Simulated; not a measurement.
Relaxed-ion elastic tensor of SiO₂ in space group Pbcn (No. 60; Si on 4c, O on 8d) in GPa (Voigt order), the unnamed program at the PBEsol level (PAW); density 4.31 g/cm³, 7.71 Å³ per atom.

```json
[
 {"": "1", "1": "535", "2": "177", "3": "168", "4": "0.0", "5": "0.0", "6": "0.0"},
 {"": "2", "1": "177", "2": "587", "3": "165", "4": "0.0", "5": "0.0", "6": "0.0"},
 {"": "3", "1": "168", "2": "165", "3": "657", "4": "0.0", "5": "0.0", "6": "0.0"},
 {"": "4", "1": "0.0", "2": "0.0", "3": "0.0", "4": "205", "5": "0.0", "6": "0.0"},
 {"": "5", "1": "0.0", "2": "0.0", "3": "0.0", "4": "0.0", "5": "229", "6": "0.0"},
 {"": "6", "1": "0.0", "2": "0.0", "3": "0.0", "4": "0.0", "5": "0.0", "6": "252"}
]
```

Task: Is the crystal mechanically stable?

Result: Yes: the smallest eigenvalue of C is 205 GPa.

Task: Work out the Voigt, Reuss and Hill averages.

Result: K_V = 311, K_R = 310, K_H = 310; G_V = 222, G_R = 219, G_H = 221 GPa.

Task: Give Young's modulus, Poisson's ratio, Pugh's ratio and the universal anisotropy index.

Result: E = 9KG/(3K + G) = 535 GPa; ν = 0.21; K/G = 1.41 (brittle by the Pugh limit of 1.75); A_U = 5G_V/G_R + K_V/K_R − 6 = 0.06.

Task: Estimate the sound speeds and the Debye temperature.

Result: v_l = √((K + 4G/3)/ρ) = 11800 m/s, v_t = √(G/ρ) = 7150 m/s, mean 7900 m/s; Θ = (h/k)(3n/4πV)^(1/3) v_m = 1190 K.

Task: Solve the Christoffel equation for the three sound speeds along x, y, z.

Result: Eigenvalues of C_ijkl n_j n_l equal ρv². In km/s, slowest first: x 7.28, 7.65, 11.14; y 6.90, 7.65, 11.66; z 6.90, 7.28, 12.34.

Task: How much does each axis shrink under pressure?

Result: Linear compressibilities β_i = Σ_j S_ij (j = 1 to 3): x 1.2, y 1.1, z 0.94 per TPa.

The workflow started from a Materials Project entry (that database holds measured and hypothetical structures alike); the Crystallography Open Database copy checked does not list it. It is not the phase usual at ambient conditions (space group No. 92, 152, 154). The PBEsol relaxation kept the symmetry of its start; whether a distortion lowers the energy is not shown.

Potentials: the earlier of the program's two PAW sets. The files were generated under PBE; for other functionals the program regenerates the frozen cores, and for LDA and PBEsol the local potential too.
